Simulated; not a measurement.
Starting cell, hypothetical WGe₂ (fluorite type, space group Fm-3m):

```
WGe2
1.0
    0.00000     6.04841     6.04841
    3.02420     3.02420     6.04841
    3.02420     3.02420     0.00000
W Ge
2 4
Direct
  0.00000   0.00000   0.00000
  0.50000   0.00000   0.00000
  0.00000   0.25000   0.25000
  0.50000   0.25000   0.25000
  0.00000   0.75000   0.75000
  0.50000   0.75000   0.75000
```

A phonon eigenvector at X = (0.5, 0.5, 0.0) is frozen into this cell: atom i moves by Q times the vector below, so Q is the largest atomic displacement, in Å. The cell is held. It is one choice among 2 degenerate patterns. (q is in reciprocal vectors of the primitive cell; the cell shown is doubled to hold the pattern.)

```
atom       x       y      z
----  ------  ------  -----
W1     0.000  -1.000  0.000
W2     0.000   1.000  0.000
Ge3   -0.907   0.000  0.000
Ge4    0.907   0.000  0.000
Ge5   -0.907   0.000  0.000
Ge6    0.907   0.000  0.000
```

These are PBEsol (plane waves to 420 eV, PAW, scalar-relativistic) values and carry that method's errors. k mesh 13×13×13 (Γ-centred), Fermi-Dirac smearing 0.05 eV. The energy includes the smearing's −TS. With partly filled bands, energies and forces of such displacements shift with the k mesh and the smearing. Spin-orbit coupling is left out, though W is heavy. WGe2 is run without spin polarisation. WGe2 was placed on the fluorite prototype; in this space group it isn't among the measured cells at hand, so it is a hypothetical phase, unless it forms under other conditions. WGe2 was relaxed with its symmetry unable to fall. ΔE is measured from the undisplaced structure. The last digit holds for this mesh only.

```csv
Q (Å),ΔE (meV/cell)
-0.660,7186.6
-0.550,2220.8
-0.440,99.9
-0.330,-513.9
-0.220,-403.4
-0.110,-124.5
0.000,0.0
0.110,-124.5
0.220,-403.4
0.330,-513.9
0.440,99.9
0.550,2220.8
0.660,7186.6
```

**Question.** Is this a single well or a double well?

**Answer.** A double well: the undisplaced structure is a maximum between two minima.

**Question.** By a smooth curve through the points, how far does the most displaced atom move to reach the deepest minimum?

**Answer.** 0.30 Å from zero.

**Question.** By a smooth curve, how deep is the well, measured from the undisplaced structure?

**Answer.** 530 meV/cell, cell held fixed.

**Question.** What harmonic wavenumber does the curvature at Q = 0 give?

**Answer.** About 99i cm⁻¹. By second differences, E″ = -21.88 eV/Å², M = Σ mᵢ|uᵢ|² = 606.5 u, ν̃ = 521.5·√(|E″|/M), imaginary since E″ < 0.

(For displaced atoms, the force is minus the slope of the energy, and its curvature is a force constant, which sets phonon frequencies.)
